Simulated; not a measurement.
Q: Nd2HgS4 (spinel, Fd-3m) is relaxed with DFT-r²SCAN with PAW potentials. What lattice parameters of the conventional cell result?

A: a = 11.542 Å.

These are the values of the symmetrised cell.

Q: Give the free coordinates with the occupied sites.

A: In one choice of origin and axes:

```tsv
atom	site	symmetry	x	y	z
Nd	16c	.-3m	0.1250	0.1250	0.1250
Hg	8b	-43m	0.5000	0.5000	0.5000
S	32e	.3m	0.3692	0.3692	0.3692
```

Q: Is it a metal or does it have a gap at this level?

A: A gap of 0.83 eV.

The start of the workflow was typed in or built on a structure type; neither database checked (COD, Materials Project) lists it. Its standing as an ambient phase is unchecked. The r²SCAN relaxation kept the symmetry of its start; its stability against distortions is not shown here. Spin order of the final state: ferromagnetic, chosen from 2 collinear starts compared on coarse meshes (ties went to the first, and starts can fall back to one state), not a proven ground state. Caveat: open 4f shells can settle in a state that is not the lowest. Other orbital occupations within this spin state were not tried. No Hubbard U is applied. Scalar-relativistic: spin–orbit coupling is off unless named, which matters more the heavier the elements.

Potentials: the later of the program's two PAW sets.
